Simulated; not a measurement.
Be$_{12}$Mo in space group I4/mmm (No. 139; Be on 8j, Be on 8i, Be on 8f, Mo on 2a) at seven volumes, plane-wave PAW PBEsol, shape and atoms relaxed at each. One row is withheld.

```csv
V (Å³/atom),P (GPa)
7.550,16.00
7.799,9.91
8.048,4.62
8.297,0.00
8.546,-4.04
8.795,-7.54
9.044,?
```

Task: Fit the shown pressures and predict the withheld one.

Result: P = (3/2)B₀(x^(7/2) − x^(5/2))[1 + (3/4)(B′ − 4)(x − 1)] with x = (V₀/V)^(2/3). Least squares on the six rows gives V₀ = 8.297 Å³/atom, B₀ = 144 GPa, B′ = 3.55. At V = 9.044, x = 0.9441 and P = -10.65 GPa. The run itself gave -10.61 GPa.

The starting cell was built by putting Be and Mo on the sites of a known structure type, that of ThMn$_{12}$, in which this compound is known to crystallise. Symmetry was held in the PBEsol relaxation; of distortions, only those at the zone centre were tested. The run is not spin-polarised.

Potentials: the later of the program's two PAW sets.
